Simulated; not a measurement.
A starting guess for Nb2SiN:

```xyz
8
Lattice="2.9439 0.0000 0.0000 -1.4719 2.5495 0.0000 0.0000 0.0000 13.1960" Properties=species:S:1:pos:R:3 pbc="T T T"
Si     0.0000     1.6997     9.8970
Si     1.4719     0.8498     3.2990
Nb     0.0000     1.6997     1.1349
Nb     1.4719     0.8498     7.7329
Nb     1.4719     0.8498    12.0612
Nb     0.0000     1.6997     5.4631
N      0.0000     0.0000     0.0000
N      0.0000     0.0000     6.5980
```

Spin-polarised; directions of the starting spins, atom by atom: 0 0 ↑ ↑ ↑ ↑ 0 0.

### Question
What pressure and largest force component does DFT-PBEsol with PAW potentials find here?

### Answer
30.0 GPa and 3.60 eV/Å.

### Question
Cell and atoms are relaxed under the start's symmetry. What changes?

### Answer
The volume grows by 8.5 % and the energy changes by -229 meV/atom; space group P6_3/mmc. Structure at the end of this first relaxation, on a coarse k-mesh:
```xyz
8
Lattice="3.1888 0.0000 0.0000 -1.5944 2.7616 0.0000 0.0000 0.0000 12.2039" Properties=species:S:1:pos:R:3 pbc="T T T"
Si     0.0000     1.8411     9.1529
Si     1.5944     0.9205     3.0510
Nb     0.0000     1.8411     1.1439
Nb     1.5944     0.9205     7.2459
Nb     1.5944     0.9205    11.0600
Nb     0.0000     1.8411     4.9580
N      0.0000     0.0000     0.0000
N      0.0000     0.0000     6.1020
```

The start of the workflow was typed in or built on a structure type; neither database checked (COD, Materials Project) lists it. Its standing as an ambient phase is unchecked. Symmetry was held in the PBEsol relaxation; whether a distortion lowers the energy is not shown. The workflow began spin-polarised and lost its moments.

Potentials: the earlier of the program's two PAW sets. The files were generated under PBE; for other functionals the program regenerates the frozen cores, and for LDA and PBEsol the local potential too.
